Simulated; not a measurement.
Au:
```yaml
crystal:
  lattice:
    - [4.47463, 0.00000, 0.00000]
    - [-2.23732, 3.87515, 0.00000]
    - [0.00000, 0.00000, 26.00000]
  atoms:
    - { symbol: Au, position: [0.33333, 0.66667, 0.50000] }
    - { symbol: Au, position: [0.66667, 0.33333, 0.50000] }
```
The layer is periodic in x and y and isolated along z.

Relaxed with PBE. Special points in fractions of this cell's reciprocal vectors: Γ (0.000, 0.000, 0.000); M (0.500, 0.000, 0.000); K (0.333, 0.333, 0.000).

List the band energies nearest the Fermi level at these points for DFT-PBE with spin–orbit coupling with PAW potentials.

In eV from the Fermi level; about four levels below and three above (degenerate sets whole), none deeper than 8.9 eV; points with the same levels are listed once.

```csv
k,below,above
Γ,-1.16 -1.16 -1.02 -1.02,2.50 2.50 5.72 5.72
M,-0.90 -0.90 -0.38 -0.38,0.39 0.39 4.54 4.54
K,-0.11 -0.11 -0.04 -0.04,0.04 0.04 2.15 2.15
```

Space group P6/mmm (flat honeycomb-type). The layer was typed in or built on a layer type; whether it exists free-standing was not checked. It is flat by the symmetry kept. Symmetry was held in the PBE relaxation; its stability against distortions is not shown here.

Potentials: the later of the program's two PAW sets.
